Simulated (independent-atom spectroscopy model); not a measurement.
# X-ray reflectivity of In₂O₃ / Al₂O₃

Simulated: specular X-ray reflectivity by Parratt recursion with Névot-Croce roughness and Henke factors; no beam divergence or background; θ is the grazing angle of incidence, not 2θ. Photon energy 10000 eV; layers from the top.

```csv
layer,density (g/cm³),thickness (nm),roughness of its top (nm)
In₂O₃,6.24,3.58,0.71
Al₂O₃,3.95,substrate,0.2
```

```
θ (°)  log₁₀ R
  0.1    -0.02
 0.15    -0.03
  0.2    -0.05
 0.25    -0.61
  0.3    -1.06
 0.35    -1.35
  0.4    -1.59
 0.45    -1.80
  0.5    -2.00
 0.55    -2.20
  0.6    -2.40
 0.65    -2.61
  0.7    -2.83
 0.75    -3.06
  0.8    -3.32
 0.85    -3.60
  0.9    -3.92
 0.95    -4.30
    1    -4.74
 1.05    -5.13
  1.1    -5.15
 1.15    -4.96
  1.2    -4.81
 1.25    -4.73
  1.3    -4.70
 1.35    -4.70
  1.4    -4.74
 1.45    -4.80
  1.5    -4.88
 1.55    -4.98
  1.6    -5.10
 1.65    -5.23
  1.7    -5.38
 1.75    -5.54
  1.8    -5.70
 1.85    -5.85
  1.9    -5.97
 1.95    -6.06
    2    -6.11
 2.05    -6.14
  2.1    -6.15
 2.15    -6.16
  2.2    -6.18
 2.25    -6.20
  2.3    -6.23
 2.35    -6.27
  2.4    -6.31
 2.45    -6.36
  2.5    -6.41
 2.55    -6.47
  2.6    -6.52
 2.65    -6.57
  2.7    -6.63
 2.75    -6.68
  2.8    -6.73
 2.85    -6.78
  2.9    -6.82
 2.95    -6.87
    3    -6.91
 3.05    -6.96
```

The reflectivity stays below one half from 0.25° on. Away from its ends the grid shows 1 minimum deeper than 0.02 in log₁₀ R, and log₁₀ R is -7.0 at 3.05°.
